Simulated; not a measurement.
Consider the following.

W2C (space group Pbcn)

Space group Pbcn (No. 60); a = 4.710 Å, b = 6.045 Å, c = 5.184 Å, α = 90.00°, β = 90.00°, γ = 90.00°

```json
[
 {"atom": "W", "site": "8d", "symmetry": "1", "x": "0.2443", "y": "0.1233", "z": "0.0809"},
 {"atom": "C", "site": "4c", "symmetry": ".2.", "x": "0.0000", "y": "0.3783", "z": "0.2500"}
]
```

Equation-of-state scan: isotropic scaling of the cell above, V₀ being its volume. The atoms relax within the cell's symmetry.

Calculation: PBEsol (plane waves to 420 eV, PAW, scalar-relativistic). k mesh 8×6×7 (Γ-centred), Fermi-Dirac smearing 0.05 eV. The energy includes the smearing's −TS. Stress and pressure are positive under compression. With the shape held, the modulus is that of even scaling; a crystal free to change shape is softer. Spin-orbit coupling is left out, though W is heavy. This structure of W2C comes from the Materials Project and wasn't matched to a measured cell, so whether it has been observed is unchecked. W2C is run without spin polarisation. W2C was relaxed with its symmetry unable to fall. The zero of ΔE is the relaxed starting cell.

The scan covers V/V₀ from 0.940 to 1.060 in 11 points.

Q: What is ΔE at V/V₀ = 1.060?

A: 44 meV/atom.

Q: What is ΔE at V/V₀ = 0.940?

A: 55 meV/atom.

Q: What pressure does the cell carry at V/V₀ = 0.940?

A: 25.2 GPa.

(Under strain, the slope of the energy per volume gives the stress and its curvature an elastic modulus.)
